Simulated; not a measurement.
A run. Input:

Input:
```yaml
crystal:
  lattice:
    - [4.5563541936, 0.0, 0.0]
    - [-2.2781770968, 3.9459184803, 0.0]
    - [0.0, 0.0, 5.5603544613]
  atoms:
    - { symbol: In, position: [0.0, 0.0, 0.0] }
    - { symbol: In, position: [0.3333333333, 0.6666666667, 0.645288971] }
    - { symbol: In, position: [0.6666666667, 0.3333333333, 0.354711029] }
    - { symbol: Pd, position: [0.3333333333, 0.6666666667, 0.150271821] }
    - { symbol: Pd, position: [0.6666666667, 0.3333333333, 0.849728179] }
kpoints:
  mp_grid: { grid: [10, 10, 8] }
hamiltonian:
  xc: r2scan
  pseudopotentials: { paw: { folder: ./paw }, kind: paw }
scf:
  occupations: { method: gaussian, width: 0.1 }
relax:
  f_tol: 0.01
  max_steps: 60
  cell: { stress_tol: 0.015 }
output: { eigenvalues: true }
```

Output (shortened):

```
Pseudopotential: In, paw, valence charge 13
Pseudopotential: Pd, paw, valence charge 18
Functional definition: r2SCAN
Crystal: 5 atoms, lattice volume = 99.970 Å³
Basis set: ecut = 500 eV, 2559 PW (Γ), exchange–correlation on 144×144×180 points (64 copies of the dense FFT grid, shifted against one another)
Bands: 45, of which v1, the nominal top of the filled ones, is band 38 counted from 1 (37 counted from 0)
Symmetry: 12 space group operations
Space group: P-3m1 (ITA 164), of the structure as read, at distance tolerance 4.6e-5 Å
k-points: 94 of 800
SCF iter   1: F=—  HF=-30817.450893 eV  |F-HF|=—  |Δ(HF+E_count)|=         —  Δρ=1.84e-1  dr2=5.23e1  dr2_τ=1.33e0  ethr=3.10e-3  ⟨swp⟩=6.6  Hψ=16062  notcnv=0
preconditioner: auto → LDOS
SCF iter   2: F=—  HF=-30822.295340 eV  |F-HF|=—  |Δ(HF+E_count)|=    4.84e0  Δρ=2.07e-1  dr2=4.85e1  dr2_τ=4.65e0  ethr=3.10e-3  ⟨swp⟩=4.0  Hψ=11637  notcnv=0  defer=225
SCF iter   3: F=—  HF=-30810.380849 eV  |F-HF|=—  |Δ(HF+E_count)|=    1.19e1  Δρ=3.54e-2  dr2=2.17e0  dr2_τ=6.70e-2  ethr=3.10e-3  ⟨swp⟩=3.3  Hψ=10389  notcnv=0  defer=223
SCF iter   4: F=—  HF=-30809.968965 eV  |F-HF|=—  |Δ(HF+E_count)|=   4.12e-1  Δρ=6.82e-3  dr2=7.75e-2  dr2_τ=1.69e-3  ethr=2.89e-3  ⟨swp⟩=2.0  Hψ=5715  notcnv=0  defer=229
SCF iter   5: F=—  HF=-30809.966723 eV  |F-HF|=—  |Δ(HF+E_count)|=   2.24e-3  Δρ=2.65e-3  dr2=1.02e-2  dr2_τ=4.65e-4  ethr=1.03e-4  ⟨swp⟩=2.0  Hψ=6670  notcnv=0  defer=227
SCF iter   6: F=—  HF=-30809.965007 eV  |F-HF|=—  |Δ(HF+E_count)|=   1.72e-3  Δρ=1.29e-3  dr2=2.81e-3  dr2_τ=7.36e-5  ethr=1.36e-5  ⟨swp⟩=2.5  Hψ=6818  notcnv=0  defer=227
SCF iter   7: F=—  HF=-30809.964513 eV  |F-HF|=—  |Δ(HF+E_count)|=   4.94e-4  Δρ=2.46e-4  dr2=1.33e-4  dr2_τ=2.50e-6  ethr=3.75e-6  ⟨swp⟩=2.0  Hψ=4801  notcnv=0  defer=227
SCF iter   8: F=—  HF=-30809.964492 eV  |F-HF|=—  |Δ(HF+E_count)|=   2.08e-5  Δρ=5.56e-5  dr2=4.75e-6  dr2_τ=2.04e-7  ethr=1.77e-7  ⟨swp⟩=2.0  Hψ=5211  notcnv=0  defer=227
SCF iter  10: F=-30809.964492 eV  HF=-30809.964492 eV  |F-HF|=3.91e-9  |Δ(HF+E_count)|=   7.33e-8  Δρ=1.94e-6  dr2=5.39e-9  dr2_τ=3.06e-10  ethr=3.44e-11  ⟨swp⟩=2.0  Hψ=14869  notcnv=0
SCF 1 converged in 10 iterations: F = -30809.964492 eV  dr2 = 5.39e-9
relax step   1: F+E_penalty+E_count = -30809.96449234 eV  Δ(F+E_penalty+E_count) = +0.000e0 eV  max|allowed force component| = 1.081e-2 eV/Å  Δτ_max = 0.0000 Å  P = -0.047 GPa  Ω = 99.970 Å³  (10 SCF iters, dr2 threshold 1.00e-7 eV, accepted)
Crystal: 5 atoms, lattice volume = 99.879 Å³
iter 1 solved again at ethr=2.27e-7 eV; its pass at ethr=3.10e-3 eV (dr2=1.70e-4 eV) is discarded
SCF iter   1: F=—  HF=-30809.962736 eV  |F-HF|=—  |Δ(HF+E_count)|=         —  Δρ=4.13e-4  dr2=1.72e-4  dr2_τ=1.98e-3  ethr=2.27e-7  ⟨swp⟩=2.1  Hψ=17865  notcnv=0
preconditioner: auto → LDOS
SCF iter   2: F=—  HF=-30809.964707 eV  |F-HF|=—  |Δ(HF+E_count)|=   1.97e-3  Δρ=4.80e-4  dr2=2.37e-4  dr2_τ=1.75e-5  ethr=2.27e-7  ⟨swp⟩=2.1  Hψ=7752  notcnv=0
SCF iter   3: F=—  HF=-30809.964655 eV  |F-HF|=—  |Δ(HF+E_count)|=   5.20e-5  Δρ=1.26e-4  dr2=1.04e-5  dr2_τ=2.18e-7  ethr=2.27e-7  ⟨swp⟩=2.3  Hψ=6732  notcnv=0
SCF iter   4: F=—  HF=-30809.964655 eV  |F-HF|=—  |Δ(HF+E_count)|=   1.82e-7  Δρ=2.70e-5  dr2=1.11e-6  dr2_τ=9.06e-8  ethr=1.39e-8  ⟨swp⟩=2.0  Hψ=6922  notcnv=0
SCF iter   5: F=-30809.964655 eV  HF=-30809.964655 eV  |F-HF|=6.65e-8  |Δ(HF+E_count)|=   3.79e-8  Δρ=9.98e-6  dr2=9.37e-8  dr2_τ=8.54e-9  ethr=1.61e-10  ⟨swp⟩=3.2  Hψ=16811  notcnv=0
SCF 2 converged in 5 iterations: F = -30809.964655 eV  dr2 = 9.37e-8
relax step   2: F+E_penalty+E_count = -30809.96465524 eV  Δ(F+E_penalty+E_count) = -1.629e-4 eV  max|allowed force component| = 2.993e-3 eV/Å  Δτ_max = 0.0033 Å  P = +0.071 GPa  Ω = 99.879 Å³  energy of the carried Pulay correction = +4.271e-5 eV  (5 SCF …
Crystal: 5 atoms, lattice volume = 99.961 Å³
iter 1 solved again at ethr=6.00e-8 eV; its pass at ethr=3.10e-3 eV (dr2=4.50e-5 eV) is discarded
SCF iter   1: F=—  HF=-30809.964541 eV  |F-HF|=—  |Δ(HF+E_count)|=         —  Δρ=1.77e-4  dr2=4.87e-5  dr2_τ=6.52e-5  ethr=6.00e-8  ⟨swp⟩=2.0  Hψ=17773  notcnv=0
preconditioner: auto → LDOS
SCF iter   2: F=—  HF=-30809.964666 eV  |F-HF|=—  |Δ(HF+E_count)|=   1.25e-4  Δρ=2.80e-4  dr2=9.72e-5  dr2_τ=6.76e-6  ethr=6.00e-8  ⟨swp⟩=2.0  Hψ=7732  notcnv=0
SCF iter   3: F=—  HF=-30809.964648 eV  |F-HF|=—  |Δ(HF+E_count)|=   1.78e-5  Δρ=2.71e-5  dr2=5.65e-7  dr2_τ=2.49e-8  ethr=6.00e-8  ⟨swp⟩=2.7  Hψ=7094  notcnv=0
SCF iter   4: F=—  HF=-30809.964640 eV  |F-HF|=—  |Δ(HF+E_count)|=   8.58e-6  Δρ=6.87e-6  dr2=4.15e-8  dr2_τ=5.60e-9  ethr=7.53e-10  ⟨swp⟩=2.0  Hψ=6988  notcnv=0
SCF iter   5: F=-30809.964640 eV  HF=-30809.964640 eV  |F-HF|=2.43e-9  |Δ(HF+E_count)|=   9.52e-9  Δρ=2.03e-6  dr2=4.13e-9  dr2_τ=5.44e-10  ethr=5.13e-11  ⟨swp⟩=4.1  Hψ=13418  notcnv=0
SCF 3 converged in 5 iterations: F = -30809.964640 eV  dr2 = 4.13e-9
relax step   3: F+E_penalty+E_count = -30809.96463984 eV  Δ(F+E_penalty+E_count) = +1.540e-5 eV  max|allowed force component| = 2.176e-4 eV/Å  Δτ_max = 0.0005 Å  P = -0.018 GPa  Ω = 99.961 Å³  energy of the carried Pulay correction = +4.296e-6 eV  (5 SCF …
Crystal: 5 atoms, lattice volume = 99.942 Å³
iter 1 solved again at ethr=2.50e-9 eV; its pass at ethr=3.10e-3 eV (dr2=1.87e-6 eV) is discarded
SCF iter   1: F=—  HF=-30809.964646 eV  |F-HF|=—  |Δ(HF+E_count)|=         —  Δρ=3.59e-5  dr2=2.07e-6  dr2_τ=1.90e-6  ethr=2.50e-9  ⟨swp⟩=2.0  Hψ=17779  notcnv=0
preconditioner: auto → LDOS
SCF iter   2: F=—  HF=-30809.964651 eV  |F-HF|=—  |Δ(HF+E_count)|=   4.90e-6  Δρ=5.95e-5  dr2=4.23e-6  dr2_τ=3.04e-7  ethr=2.50e-9  ⟨swp⟩=2.0  Hψ=7681  notcnv=0
SCF iter   3: F=—  HF=-30809.964650 eV  |F-HF|=—  |Δ(HF+E_count)|=   7.96e-7  Δρ=4.84e-6  dr2=2.04e-8  dr2_τ=1.53e-9  ethr=2.50e-9  ⟨swp⟩=2.1  Hψ=6247  notcnv=0
SCF iter   4: F=-30809.964650 eV  HF=-30809.964650 eV  |F-HF|=3.06e-10  |Δ(HF+E_count)|=   1.83e-9  Δρ=1.00e-6  dr2=9.94e-10  dr2_τ=7.80e-11  ethr=1.59e-12  ⟨swp⟩=2.9  Hψ=16766  notcnv=0
SCF 4 converged in 4 iterations: F = -30809.964650 eV  dr2 = 9.94e-10
relax step   4: F+E_penalty+E_count = -30809.96464985 eV  Δ(F+E_penalty+E_count) = -1.001e-5 eV  max|allowed force component| = 6.751e-5 eV/Å  Δτ_max = 0.0000 Å  P = +0.001 GPa  Ω = 99.942 Å³  energy of the carried Pulay correction = +1.311e-5 eV  (4 SCF …
Crystal: 5 atoms, lattice volume = 99.942 Å³
iter 1 solved again at ethr=9.65e-9 eV; its pass at ethr=3.10e-3 eV (dr2=7.24e-6 eV) is discarded
SCF iter   1: F=—  HF=-30809.964348 eV  |F-HF|=—  |Δ(HF+E_count)|=         —  Δρ=1.85e-4  dr2=6.00e-7  dr2_τ=1.40e-8  ethr=9.65e-9  ⟨swp⟩=3.8  Hψ=28667  notcnv=0
preconditioner: auto → LDOS
SCF iter   2: F=—  HF=-30809.964639 eV  |F-HF|=—  |Δ(HF+E_count)|=   2.92e-4  Δρ=3.65e-6  dr2=8.05e-9  dr2_τ=6.32e-10  ethr=8.00e-10  ⟨swp⟩=2.0  Hψ=6993  notcnv=0
SCF iter   3: F=—  HF=-30809.964639 eV  |F-HF|=—  |Δ(HF+E_count)|=   8.26e-9  Δρ=2.15e-6  dr2=5.07e-9  dr2_τ=4.37e-10  ethr=1.07e-11  ⟨swp⟩=2.2  Hψ=7455  notcnv=0
SCF iter   4: F=—  HF=-30809.964639 eV  |F-HF|=—  |Δ(HF+E_count)|=  7.17e-10  Δρ=3.89e-7  dr2=9.42e-11  dr2_τ=4.98e-11  ethr=6.76e-12  ⟨swp⟩=2.0  Hψ=5445  notcnv=0
SCF iter   5: F=—  HF=-30809.964639 eV  |F-HF|=—  |Δ(HF+E_count)|=  9.82e-11  Δρ=8.90e-8  dr2=7.48e-12  dr2_τ=9.45e-13  ethr=1.00e-12  ⟨swp⟩=2.0  Hψ=5324  notcnv=0
SCF iter   6: F=-30809.964639 eV  HF=-30809.964639 eV  |F-HF|=7.28e-12  |Δ(HF+E_count)|=  3.64e-12  Δρ=2.34e-8  dr2=6.07e-13  dr2_τ=1.02e-13  ethr=1.00e-12  ⟨swp⟩=5.7  Hψ=17345  notcnv=0
SCF 5 converged in 6 iterations: F = -30809.964639 eV  dr2 = 6.07e-13
relax step   5: F+E_penalty+E_count = -30809.96463942 eV  Δ(F+E_penalty+E_count) = +1.043e-5 eV  max|allowed force component| = 8.366e-5 eV/Å  Δτ_max = 0.0000 Å  P = +0.001 GPa  Ω = 99.942 Å³  stress off target by 1.72e-3 GPa  SCF on the basis re-selected at …
basis re-selected at this cell: Δ(F+E_penalty+E_count) = +1.043e-5 eV, ΔP =  0.000 GPa vs the last step
the relaxation is at rest under the 12 symmetry operations that the run kept from its start: a minimum is not shown …
SCF converged after 6 iterations
Stability not checked: this state was not tested for a lower state beside it, because too few of the mixer's solves of this state at the end of the SCF gave a …
Free energy (F): -30809.964639 eV
Harris-Foulkes:  -30809.964639 eV  (|F-HF|=7.28e-12)
Internal energy: -30809.959483 eV  (E = F + TS)
E sigma→0 (E₀):  -30809.962061 eV
Entropy (-TS):   -0.005157 eV (-1.031 meV/atom)
Fermi energy:    14.100450 eV
--- Per-component energies (eV) ---
  E_band       = -479.717784
  E_kinetic    = 1559.749998
  E_local      = -8033.115578  (includes V_loc(G=0)·N_el)
  E_nonlocal   = 1723.676475
  E_hartree    = 3325.115023
  E_xc         = -656.574417
  E_vxc        = -667.075166  (∫ρ·V_xc dr)
  E_paw        = -20374.090872  (= ΣΔE_a)
  E_vpaw       = -1762.271316  (= ΣTr[D̂ρ^β])
  E_aug_tail   = 0.000036  (compensation charges beyond the density's cutoff)
  E_vtau       = 49.087718  (kinetic-family band-sum trace: ∫τ·v_τ [+ j·A + Jᵃ·Aᵃ] dr)
  E_ewald      = -8356.712632
  E_core_change = 1.992482  (= ΣΔE_core)
  E_smearing   = -0.005157  (= −TS)
  E_closure    =  0.000000  (closes the sum)
  Σ components = -30809.964639   (vs F -30809.964639, Δ=0.00e0)
  [band-id]    e_kinetic+e_local+e_nonlocal+2·e_hartree+e_vxc+e_vpaw+e_augmentation_tail+e_vtau = -479.717785   (vs E_band -479.717784, Δ=-9.94e-7)
--- Forces (eV/Å), atoms counted from 1 ---
  atom   1  In     0.00000000     0.00000000     0.00000000
  atom   2  In     0.00000000     0.00000000     0.00008366
  atom   3  In     0.00000000     0.00000000    -0.00008366
  atom   4  Pd     0.00000000     0.00000000     0.00000390
  atom   5  Pd     0.00000000     0.00000000    -0.00000390
  max |Σ_I F_I| component: 3.70e-17 eV/Å
--- Stress (GPa, compression-positive) ---
        0.001718       0.000000       0.000000
        0.000000       0.001718       0.000000
        0.000000       0.000000      -0.000995
  P = ⅓ Tr σ = 0.0008 GPa (0.008 kbar)
--- Band table (eV; the first three rows and the last of 94) ---
  k-point 0: bands = ["-73.0086", "-73.0032", "-37.9457", "-37.9344", "-37.9344", "-37.9255", "-37.9070", "-37.9070", "-1.3894", "-1.3894", "-1.1792", "-1.1577", "-1.1409", "-1.1409", "-1.1307", "-1.1307", "-0.9554", "-0.9554", "-0.8829", "-0.8427", …
  k-point 1: bands = ["-73.0086", "-73.0032", "-37.9458", "-37.9344", "-37.9344", "-37.9256", "-37.9070", "-37.9070", "-1.3781", "-1.3781", "-1.1967", "-1.1678", "-1.1678", "-1.1270", "-1.1000", "-1.1000", "-0.9890", "-0.9890", "-0.8828", "-0.8540", …
  k-point 2: bands = ["-73.0086", "-73.0032", "-37.9459", "-37.9344", "-37.9344", "-37.9258", "-37.9070", "-37.9070", "-1.3450", "-1.3450", "-1.2101", "-1.1924", "-1.1924", "-1.0800", "-1.0654", "-1.0654", "-1.0611", "-1.0611", "-0.8841", "-0.8674", …
  k-point 93: bands = ["-73.0062", "-73.0055", "-37.9463", "-37.9457", "-37.9388", "-37.9121", "-37.9099", "-37.9032", "-1.2353", "-1.2116", "-1.1683", "-1.1403", "-1.1362", "-1.1234", "-1.0675", "-1.0602", "-1.0235", "-0.9627", "-0.9439", "-0.9367", …
--- Relaxed structure (4 steps of the walk, 4 accepted, 1 SCFs on fresh bases) ---
  F+E_penalty+E_count = -30809.96463942 eV   max|allowed force component| = 8.366e-5 eV/Å   (the final SCF, on the basis selected at the relaxed cell)
  cell:  # Å, volume = 99.9420 Å³
    - [4.5589416999752, 0.0, -1.4221706237873074e-19]
    - [-2.2794708499876, 3.9481593265507384, 0.0]
    - [-1.7355482995176755e-19, 0.0, 5.5525070647639225]
  atoms:
    - { symbol: In, position: [0.0, 0.0, 0.0] }
    - { symbol: In, position: [0.3333333333333333, 0.6666666666666666, 0.6450942554877706] }
    - { symbol: In, position: [0.6666666666666665, 0.3333333333333333, 0.3549057445122296] }
    - { symbol: Pd, position: [0.3333333333333333, 0.6666666666666666, 0.14976176128216773] }
    - { symbol: Pd, position: [0.6666666666666665, 0.3333333333333333, 0.8502382387178323] }
```

Cost: very roughly 6 core-minutes on shared cores.

The workflow started from a Materials Project entry (that database holds measured and hypothetical structures alike); the Crystallography Open Database copy checked does not list it. Whether it is the stable phase at ambient conditions was not checked. The r²SCAN relaxation kept the symmetry of its start; whether a distortion lowers the energy is not shown. The run is not spin-polarised. Scalar-relativistic: spin–orbit coupling is off unless named, which matters more the heavier the elements.

Potentials: the earlier of the program's two PAW sets. The files were generated under PBE; for other functionals the program regenerates the frozen cores, and for LDA and PBEsol the local potential too.

The program is a plane-wave DFT code.
